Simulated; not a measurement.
Starting cell, CaTiO$_{3}$ (cubic perovskite):

```xyz
10
Lattice="7.7643 0.0000 0.0000 3.8821 3.8821 0.0000 0.0000 0.0000 3.8821" Properties=species:S:1:pos:R:3 pbc="T T T"
Ca     0.0000     0.0000     0.0000
Ca     3.8821     0.0000     0.0000
Ti     1.9411     1.9411     1.9411
Ti     5.8232     1.9411     1.9411
O      7.7643     1.9411     1.9411
O      3.8821     1.9411     1.9411
O      1.9411     1.9411     0.0000
O      5.8232     1.9411     0.0000
O      1.9411     0.0000     1.9411
O      5.8232     0.0000     1.9411
```

The atoms are displaced by Q × the pattern below (from a DFPT mode at M = (0.5, 0.5, 0.0), largest move 1; Q in Å), at fixed cell. (q is in reciprocal vectors of the primitive cell; the cell shown is doubled to hold the pattern.)

```
atom       x       y      z
----  ------  ------  -----
O5     0.000   1.000  0.000
O6     0.000  -1.000  0.000
O9    -1.000   0.000  0.000
O10    1.000   0.000  0.000
```

Atoms not listed stay in place.

Level of theory: PBE (plane waves to 420 eV, PAW, scalar-relativistic). k mesh 9×9×9 (Γ-centred), Fermi-Dirac smearing 0.05 eV. E stands for the smeared free energy. CaTiO3 is run without spin polarisation. CaTiO3 was relaxed with its symmetry unable to fall. This is a high-temperature form of CaTiO3. ΔE is measured from the undisplaced structure.

```tsv
Q (Å)	ΔE (meV/cell)
-0.660	withheld
-0.550	-181
-0.440	-343
-0.330	-302
-0.220	-172
-0.110	-49
0.000	0
0.110	-49
0.220	-172
0.330	-302
0.440	-343
0.550	-181
0.660	withheld
```

Problem. Fit an even polynomial form (powers 2, 4, 6) to the given rows and predict ΔE at Q = -0.660.

Solution. Least squares on the 11 given rows: ΔE = (-4193)·Q² + (13630)·Q⁴ + (-5772)·Q⁶, in meV/cell with Q in Å; root-mean-square residual 0.3 meV/cell. At -0.660 the fit gives 283 meV/cell; the calculation gives 311 meV/cell, so the extrapolation is off by -28 (-9.0 %). The quadratic term alone would give -1826 meV/cell: it is negative, as the undisplaced cell is unstable along this move.

(For displaced atoms, the force is minus the slope of the energy, and its curvature is a force constant, which sets phonon frequencies.)
